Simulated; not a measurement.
Rb2BrCl, ordered on the rocksalt lattice (R-3m) with 4 atoms a cell, relaxed with r2SCAN, was run in a plane-wave code under altered settings. All numbers are computed, without spin polarisation but where a row says otherwise.

```
Cl Br Rb
1.0
     2.39044    1.38012    7.82054
    -2.39044    1.38012    7.82054
     0.00000   -2.76024    7.82054
Cl Br Rb
1 1 2
Direct
  0.00000 0.00000 0.00000
  0.50000 0.50000 0.50000
  0.25399 0.25399 0.25399
  0.74601 0.74601 0.74601
```

The base run's other keys:
```yaml
kpoints:
  mp_grid: { grid: [4, 4, 4] }
hamiltonian:
  xc: r2scan
scf:
  occupations: { method: fixed }
  n_extra_bands: 5
```

It takes 6 iterations with 3923 plane waves at 500 eV and 13 k points, and leaves a mean stress of +0.03 GPa. The gap over this mesh is 5.032 eV.

Outcomes, with energy and stress as changes against the base:
```
                                 setting            outcome  ΔF (meV/atom)  Δ mean stress (GPa)  gap on the mesh (eV)  iterations
      scf.convergence.dr2_threshold: 0.0            refused              –                    –                     –           –
              hamiltonian.dispersion: d2            refused              –                    –                     –           –
magnetization.initial_magnetization: 2.0            refused              –                    –                     –           –
                   scf.n_extra_bands: 24          converged            0.0                 0.00                 5.032           6
                      scf.mixing.ndim: 1          converged            0.0                 0.00                 5.033          16
                         scf.n_bands: 12            refused              –                    –                     –           –
 scf.occupations: methfessel_paxton 0.05          converged            0.0                 0.00                 5.032           6
                         scf.max_iter: 2      not converged              –                    –                     –           2
                      basis.ecutwfc: 200  converged, warned           +381                -0.11                 5.101           6
magnetization.initial_magnetization: 0.5            refused              –                    –                     –           –
                    hamiltonian.xc: scan            refused              –                    –                     –           –
```
A dash marks a value that wasn't obtained or can't be compared. Stress is positive in compression.

- scf.convergence.dr2_threshold: 0.0. The program doesn't start. Error: invalid value for `scf.convergence.dr2_threshold`: must be finite and > 0; got 0 eV
- hamiltonian.dispersion: d2. The program doesn't start. Error: YAML parse error: line 15 column 15: hamiltonian.dispersion: `d2` is not `none`, `rvv10`, `d3bj`, `d3bjatm`, `d4` or a map `{method: …, s8: …, a1: …, a2_bohr: …}` (numbers without units, a2 in bohr) or `{method: …, functional: …}`
- magnetization.initial_magnetization: 2.0. The program doesn't start. Error: inconsistent input (scf.occupations.method, magnetization): a σ = 0 step fill (method: fixed, or a smearing width below the step floor) with no hard lock on the total moment puts the same N_el/2 bands in each spin channel, which gives a total moment of zero, but the starting moments sum to +2.0000 μB […]
- scf.n_bands: 12. The program doesn't start. Error: YAML parse error: line 18 column 3: unknown field `n_bands`, expected one of max_iter, algorithm, n_extra_bands, self_checks, convergence, lower_state_search, omitted_lower_state_checks, lower_solution_reach, mixing, occupations, eigensolver, initial_density, exx
- scf.max_iter: 2. The calculation stopped without meeting its thresholds. It stopped after 2 iterations; the base needs 6. Nothing that it printed is a property of the solid. Error: did not converge after 2 iterations: dr2 = 1.67e-3 (threshold 1.00e-7), under the density mixer `msr1`, which `scf.mixing.algorithm: auto` chose by the deck's other keys (type `scf.mixing.algorithm: msr1` to keep it) […]
- basis.ecutwfc: 200. 1033 plane waves in place of 3923. The free energy moves by +381 meV an atom, the mean stress by -0.11 GPa and the gap on the mesh by +0.069 eV (to 5.101). The basis is too small: these are errors of the cutoff. Warned: cutoff below recommended.
- magnetization.initial_magnetization: 0.5. It is rejected at once. Error: inconsistent input (scf.occupations.method, magnetization): a σ = 0 step fill (method: fixed, or a smearing width below the step floor) with no hard lock on the total moment puts the same N_el/2 bands in each spin channel, which gives a total moment of zero, but the starting moments sum to +0.5000 μB […]
- hamiltonian.xc: scan. It is rejected at once. Error: YAML parse error: line 14 column 7: hamiltonian.xc: unknown variant `scan`, expected one of […]

Within 1 meV an atom, 0.1 GPa and 0.005 eV of the base stay: scf.n_extra_bands: 24; scf.mixing.ndim: 1; scf.occupations: methfessel_paxton 0.05.

Spin-orbit coupling is left out.
